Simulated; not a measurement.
**Barrier materials for tunnel junctions**

Candidates compared on computed values. The current through a thin insulator falls as exp(−2kd), with k the slowest decay constant of states in the gap.

The reference row is sapphire. The Fermi level is put at mid-gap. Of the planes computed for each crystal, the one with the slowest decay is listed. Wanted: the thickness for 8 decades of attenuation, and how many decades a 2.0 nm film gains over the reference.

### Data

Where the numbers come from: plane, in the cell as filed, gap, decay constant k, slowest state: r²SCAN, complex band structure, on cells taken as filed or relaxed beforehand.

The figures follow from the printed values by these rules: decades per nm = 2k × 10 Å/ln 10 = 8.686 k; thickness = 8/(decades per nm); extra decades of a 2.0 nm film = 2.0 × (row − reference).

| crystal | plane, in the cell as filed | gap on the mesh (eV) | k at mid-gap (1/Å) | planes computed | slowest state | decades per nm | thickness (nm) | decades beyond the reference |
|---|---|---|---|---|---|---|---|---|
| In2Si2O7 (C2/m, mS22) | (110) | 3.61 | 0.319 | 1 | at Γ | 2.771 | 2.89 | −1.3 |
| K3YV2O8 (P-3m1, hP14) | (100) | 3.58 | 0.439 | 1 | at Γ | 3.813 | 2.10 | 0.8 |
| sapphire (α-Al2O3), reference | (001) | 6.77 | 0.391 | 3 | at Γ | 3.396 | 2.36 | 0.0 |
| BaMgF4 (Cmc2₁, oS24) | (110) | 8.00 | 0.543 | 1 | at Γ | 4.716 | 1.70 | 2.6 |
| CdPdF6 (R-3, hR8) | (101) | 2.37 | 0.501 | 2 | off Γ | 4.352 | 1.84 | 1.9 |
| SrCaB5H2O10Cl (P1, aP20) | (010) | 5.57 | 0.436 | 3 | at Γ | 3.787 | 2.11 | 0.8 |
| CsCu2Cl3 (Cmcm, oS24) | (110) | 2.30 | 0.298 | 2 | at Γ | 2.588 | 3.09 | −1.6 |

Not checked to be the ambient phase: In2Si2O7 (C2/m, mS22); K3YV2O8 (P-3m1, hP14); BaMgF4 (Cmc2₁, oS24); CdPdF6 (R-3, hR8); SrCaB5H2O10Cl (P1, aP20); CsCu2Cl3 (Cmcm, oS24). Run without spin polarisation: K3YV2O8 (P-3m1, hP14). Cells under pressure at the level used (negative: too large): K3YV2O8 (P-3m1, hP14) −5 GPa, sapphire −7 GPa, SrCaB5H2O10Cl (P1, aP20) −4 GPa. Spin–orbit coupling is left out unless named; no shift is given for In2Si2O7 (C2/m, mS22), K3YV2O8 (P-3m1, hP14), BaMgF4 (Cmc2₁, oS24), CdPdF6 (R-3, hR8), SrCaB5H2O10Cl (P1, aP20), CsCu2Cl3 (Cmcm, oS24).

### Worked example

For CsCu2Cl3 (Cmcm, oS24), step by step:

decades per nm: 8.686 × 0.298 = 2.588; thickness: 8/2.588 = 3.09 nm; decades beyond the reference: 2.0 × (2.588 − 3.396) = −1.6.

### Result

In order of decades per nm, highest first: BaMgF4 (Cmc2₁, oS24) (4.716 ± 0.28) ≈ CdPdF6 (R-3, hR8) (4.352 ± 0.26), K3YV2O8 (P-3m1, hP14) (3.813 ± 0.23) ≈ SrCaB5H2O10Cl (P1, aP20) (3.787 ± 0.23), sapphire (3.396 ± 0.20), In2Si2O7 (C2/m, mS22) (2.771 ± 0.17) ≈ CsCu2Cl3 (Cmcm, oS24) (2.588 ± 0.16). The ± follows from allowances picked for this note (decay constant k 6 %), carried to first order and added in quadrature; ≈ joins neighbours closer than their two ± added in quadrature. At the edge of that rule, so that a last digit could turn the call: BaMgF4 (Cmc2₁, oS24) and CdPdF6 (R-3, hR8). On this figure 4 of 6 candidates do clearly better than the reference.

The usual expectation is that decay constant k rises with gap (in a two-band picture k at mid-gap grows as the square root of gap times mass). These rows show that weakly (rank correlation 0.39 over 7 rows); without CdPdF6 (R-3, hR8) it is 0.60.

### Caveats

The gaps are the functional's own, as a rule smaller than measured ones, and k shrinks with them; planes not computed could decay more slowly; interface matching and symmetry filtering by the electrodes are not included. Where several phases of a formula are at hand, those over 0.1 eV/atom above the lowest were not drawn (by r²SCAN where it compared them, else by the largest value; a layered or molecular lowest phase counts only with a dispersion term); other phases could lie lower still. Crystals of Pb, Bi, Tl or Hg, those whose gap spin–orbit coupling moves by over 0.3 eV, and those of Te, I or Sb with no such test at hand were not drawn. Rows were sampled with a lean to familiar crystals, related or not, whatever their agreement with measurement; tables with many equal figures were not kept. Limits of the draw: gap over 1 eV, no layered crystals, primitive or conventional cells alone; no unfamiliar magnets, and cubic perovskites only if shown or known to be stable. As a rule kept out of such tables: 4f compounds, open-shell compounds run without a Hubbard term, cells found unstable in the tests at hand, cells close to a higher symmetry, and runs set to a pressure or over 12 % in volume from the crystal's fullest run.
